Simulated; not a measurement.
GaAs:
```
GaAs
1.0
    0.00000     2.80139     2.80139
    2.80139     0.00000     2.80139
    2.80139     2.80139     0.00000
As Ga
1 1
Direct
  0.75000   0.75000   0.75000
  0.00000   0.00000   0.00000
```

Tensor components refer to the Cartesian frame of this cell.

### Question
Give the high-frequency dielectric tensor and the Born effective charge tensors of the independent atoms from DFPT, LDA (plane waves, PAW).

### Answer

ε∞:
```
14.0  0.00  0.00
0.00  14.0  0.00
0.00  0.00  14.0
```
Z* of atom 1 (As), rows: field, columns: displacement, in e:
```
-2.06   0.00   0.00
 0.00  -2.06   0.00
 0.00   0.00  -2.06
```
Z* of atom 2 (Ga), rows: field, columns: displacement, in e:
```
2.06  0.00  0.00
0.00  2.06  0.00
0.00  0.00  2.06
```

Space group F-43m (zinc blende). The cell was relaxed with LDA under the symmetry of its start; phonons on a q-mesh show no instability. Scalar-relativistic: spin–orbit coupling is off unless named, which matters more the heavier the elements.

Potentials: the later of the program's two PAW sets.
